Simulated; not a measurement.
Al2ZnTe4:
```
Al2ZnTe4
1.0
   -3.02139     3.02139     5.95217
    3.02139    -3.02139     5.95217
    3.02139     3.02139    -5.95217
Al Zn Te
2 1 4
Direct
  0.25000   0.75000   0.50000
  0.50000   0.50000   0.00000
  0.00000   0.00000   0.00000
  0.62705   0.13113   0.02175
  0.86887   0.89062   0.49592
  0.10938   0.60530   0.97825
  0.39470   0.37295   0.50408
```

Relaxed with r²SCAN. Special points in fractions of this cell's reciprocal vectors: Γ (0.000, 0.000, 0.000); X (0.000, 0.000, 0.500); P (0.250, 0.250, 0.250); N (0.000, 0.500, 0.000); M (0.500, 0.500, -0.500); S (0.314, 0.686, -0.314); S0 (-0.314, 0.314, 0.314); R (-0.129, 0.129, 0.500); G (0.500, 0.500, -0.129).

### Question
List the band energies nearest the valence-band maximum at these points for r²SCAN in a plane-wave PAW code.

### Answer
In eV from the valence-band maximum; about four levels below and three above (degenerate sets whole), none deeper than 8.9 eV; points with the same levels are listed once.

```
k                        below                above
-  ---------------------------  -------------------
Γ  -1.79 -1.79 -0.04 0.00 0.00       2.18 2.50 3.04
X      -1.05 -0.49 -0.49 -0.21       2.16 2.82 3.46
P      -1.02 -0.93 -0.49 -0.36       2.88 3.02 3.11
N      -1.63 -1.18 -1.03 -0.44       3.51 3.62 3.73
M      -1.41 -1.41 -0.75 -0.75  2.15 2.48 2.50 2.50
S      -1.59 -1.37 -0.70 -0.41       2.69 3.45 3.63
R      -1.10 -0.67 -0.57 -0.45       2.47 3.10 3.92
```

Space group I-4. The workflow started from a Materials Project entry (that database holds measured and hypothetical structures alike); the Crystallography Open Database files this formula in space group No. 82, but the cells were not matched. Its standing as an ambient phase is unchecked. Symmetry was held in the r²SCAN relaxation; its stability against distortions is not shown here. Spin–orbit coupling is left out wherever it is not named.

Potentials: the later of the program's two PAW sets.
